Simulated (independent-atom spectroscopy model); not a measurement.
# Ion backscattering of KTbS₂

Material: KTbS₂, density 4.196 g/cm³ (from a cell in the Crystallography Open Database). Calculated for a thin film: kinematic factor at the mean atomic weight, Rutherford cross section in the laboratory frame with L'Ecuyer screening, area = atoms × cross section. Energy loss, isotope splitting and nuclear resonances are left out, resolution is ideal, and atoms about as light as the ion give no peak.

Conditions: 0.1 MeV ¹H ions, scattering angle 170°.

| energy (keV) | assignment | relative intensity | kinematic factor | cross section (b/sr) |
| --- | --- | --- | --- | --- |
| 88.3 | S | 13.6 | 0.8827 | 32.9 |
| 90.3 | K | 9.5 | 0.9028 | 46.2 |
| 97.5 | Tb | 100.0 | 0.9752 | 484 |

Q: How do the shares of the listed intensity compare with the atomic fractions?

A: Tb: 81.2 % of the intensity, 25.0 % of the atoms; S: 11.0 % of the intensity, 50.0 % of the atoms; K: 7.8 % of the intensity, 25.0 % of the atoms. The Rutherford cross section grows roughly as Z².
